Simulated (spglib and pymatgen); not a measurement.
**TiO$_{2}$ in P2₁/c**

Space group P2₁/c (No. 14); a = 4.8127 Å, b = 4.8719 Å, c = 5.0410 Å, α = γ = 90.00°, β = 99.86°

```csv
atom,site,symmetry,x,y,z
Ti,4e,1,0.2774,0.0528,0.2131
O,4e,1,0.5546,0.2576,0.0332
O,4e,1,0.0638,0.3230,0.3516
```

Q: Do the factor-group analysis of the Γ-point phonons.

A: Point group 2/m, 12 atoms in the primitive cell, 36 modes. Γ = 9Ag + 9Bg + 9Au + 9Bu. Acoustic: Au + 2Bu. IR active: 8Au + 7Bu. Raman active: 9Ag + 9Bg. Silent: none. (Labels as in phonopy's character tables, standard setting.)

The structure is the DFT-relaxed one (GGA, GGA+U or r2SCAN) of Materials Project entry mp-430. Analysis: spglib and pymatgen, 0.01 Å.
